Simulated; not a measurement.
The relaxed structure here is a generated cell of P2W: the first start was made by placing the elements on the sites of a structure type, and the end was not matched to a known phase here, so it may be hypothetical.

The end point of a relaxation of P2W. Space group P2₁/c (No. 14). The numbers are results of PBEsol (plane waves to 420 eV, PAW, scalar-relativistic), not measurements.

```cif
data_P8W4
_chemical_formula_sum 'W4 P8'
_space_group_name_H-M_alt 'P21/c'
_space_group_IT_number 14
_space_group_name_Hall '-P 2ybc'
_cell_length_a 5.69281
_cell_length_b 5.62478
_cell_length_c 6.08074
_cell_angle_alpha 90.000
_cell_angle_beta 105.427
_cell_angle_gamma 90.000
loop_
_atom_site_label
_atom_site_type_symbol
_atom_site_symmetry_multiplicity
_atom_site_Wyckoff_symbol
_atom_site_fract_x
_atom_site_fract_y
_atom_site_fract_z
_atom_site_occupancy
W1 W 4 e 0.67896 0.43077 0.23823 1
P1 P 4 e 0.09086 0.59315 0.33494 1
P2 P 4 e 0.37648 0.30846 0.44197 1
```

For P2W, the volume per atom is 15.64 Å³, the band gap is no gap (metallic) and the density of states at the Fermi level is about 0.27 states/eV/atom (0.05 eV Fermi–Dirac broadening, 7×7×7 k-mesh). The shortest distances comes out as P–P 2.25 Å; P–W 2.37 Å; W–W 3.16 Å and the k-mesh comes out as 7×7×7.

Band energies at high-symmetry points (eV from the Fermi level; labels of this space group; no spin-orbit coupling), from −5 eV up to 2.6 eV:

```tsv
point	energies
Γ	-4.99 -4.59 -4.18 -3.89 -3.44 -3.44 -2.74 -2.70 -2.63 -1.95 -1.79 -1.65 -0.88 -0.77 -0.52 -0.43 -0.36 -0.06 1.07 1.09 1.25 1.29 1.69 2.48 2.61
Z	-4.22 -4.22 -3.55 -3.55 -3.00 -3.00 -2.63 -2.63 -2.22 -2.22 -1.96 -1.96 -1.19 -1.19 -0.50 -0.50 0.27 0.27 0.73 0.73 1.50 1.50 2.35 2.35
D	-4.55 -4.55 -4.48 -4.48 -4.08 -4.08 -3.99 -3.99 -3.09 -3.09 -2.51 -2.51 -2.28 -2.28 -1.01 -1.01 -0.21 -0.21 0.57 0.57 0.60 0.60 1.24 1.24 2.36 2.36
B	-4.62 -4.62 -4.09 -4.09 -3.35 -3.35 -2.80 -2.80 -2.43 -2.43 -1.76 -1.76 -0.95 -0.95 -0.89 -0.89 0.50 0.50 1.20 1.20 1.61 1.61 1.97 1.97
A	-4.77 -4.77 -4.51 -4.51 -4.15 -4.15 -3.59 -3.59 -2.78 -2.78 -2.74 -2.74 -1.77 -1.77 -1.35 -1.35 0.27 0.27 0.42 0.42 1.24 1.24 1.55 1.55 1.90 1.90 2.47 2.47
E	-4.42 -4.42 -4.29 -4.29 -3.33 -3.33 -3.12 -3.12 -2.52 -2.52 -2.40 -2.40 -1.76 -1.76 -1.37 -1.37 0.23 0.23 1.50 1.50 1.97 1.97
C2	-4.85 -4.85 -4.40 -4.40 -3.67 -3.67 -3.31 -3.31 -2.70 -2.70 -2.61 -2.61 -2.04 -2.04 -1.77 -1.77 -0.92 -0.92 0.76 0.76 1.51 1.51 1.84 1.84 1.91 1.91
Y2	-4.98 -4.83 -4.66 -4.13 -3.82 -3.48 -3.26 -3.24 -2.96 -2.24 -2.18 -1.85 -1.77 -1.33 -0.90 -0.53 -0.45 0.14 0.32 1.12 1.53 1.61 1.72 1.84 2.17 2.24 2.50
```

No spin polarisation in the result.

The run could not lose the symmetry of its start, so the end can be a saddle point.
